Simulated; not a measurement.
A starting guess for SiS₂:

```
CELL_PARAMETERS angstrom
     -2.80700     4.79150     2.77350
      2.80700    -4.79150     2.77350
      2.80700     4.79150    -2.77350
ATOMIC_POSITIONS crystal
  S  0.88180 0.79120 0.67300
  S  0.38180 0.70880 0.09060
  S  0.61820 0.29120 0.90940
  S  0.11820 0.20880 0.32700
  Si 0.75000 0.75000 0.00000
  Si 0.25000 0.25000 0.00000
```

### Question
What pressure and largest force component does LDA in a plane-wave PAW code find here?

### Answer
-1.6 GPa and 0.15 eV/Å.

### Question
Cell and atoms are relaxed under the start's symmetry. What changes?

### Answer
The volume shrinks by 8.2 % and the energy changes by -8 meV/atom; space group Ibam. Structure at the end of this first relaxation, on a coarse k-mesh:
```
CELL_PARAMETERS angstrom
     -2.86568     4.33673     2.75465
      2.86568    -4.33673     2.75465
      2.86568     4.33673    -2.75465
ATOMIC_POSITIONS crystal
  S  0.87282 0.79225 0.66507
  S  0.37282 0.70775 0.08057
  S  0.62718 0.29225 0.91943
  S  0.12718 0.20775 0.33493
  Si 0.75000 0.75000 0.00000
  Si 0.25000 0.25000 0.00000
```

The cell was relaxed with LDA under the symmetry of its start. A crystal of weakly bound chains computed without a dispersion correction: the cell and the soft elastic constants depend strongly on that.

Potentials: the later of the program's two PAW sets.
